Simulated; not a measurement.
RbIO3:
```xyz
5
Lattice="3.2026 1.8490 2.6357 -3.2026 1.8490 2.6357 0.0000 -3.6980 2.6357" Properties=species:S:1:pos:R:3 pbc="T T T"
Rb     0.0000     0.0000     4.0585
I      0.0000     0.0000     0.0072
O     -1.8151     1.0479     1.7857
O      0.0000    -2.0959     1.7857
O      1.8151     1.0479     1.7857
```

Relaxed with r²SCAN. Special points in fractions of this cell's reciprocal vectors: Γ (0.000, 0.000, 0.000); T (0.500, 0.500, 0.500); H2 (0.505, 0.495, 0.500); H0 (0.500, -0.495, 0.495); L (0.500, 0.000, 0.000); S0 (0.497, -0.497, 0.000); S2 (0.503, 0.000, 0.497); F (0.500, 0.000, 0.500).

### Question
List the band energies nearest the valence-band maximum at these points for r²SCAN (plane waves, PAW).

### Answer
In eV from the valence-band maximum; about four levels below and three above (degenerate sets whole), none deeper than 8.9 eV; points with the same levels are listed once.

| k | below | above |
|---|---|---|
| Γ | -1.34 -1.34 -1.28 -1.18 | 6.08 7.39 7.39 |
| T | -1.05 -1.05 -0.67 0.00 | 3.24 3.24 4.87 |
| L | -1.50 -1.44 -1.19 -1.03 | 4.72 6.93 7.25 |
| S0 | -1.40 -1.39 -0.80 -0.47 | 3.87 4.63 6.80 |

Space group R3m. The first step of the workflow began from a Materials Project structure, measured or hypothetical; the Crystallography Open Database copy checked does not list it. Its standing as an ambient phase is unchecked. Symmetry was held in the r²SCAN relaxation; its stability against distortions is not shown here. Spin–orbit coupling is left out wherever it is not named.

Potentials: the later of the program's two PAW sets.
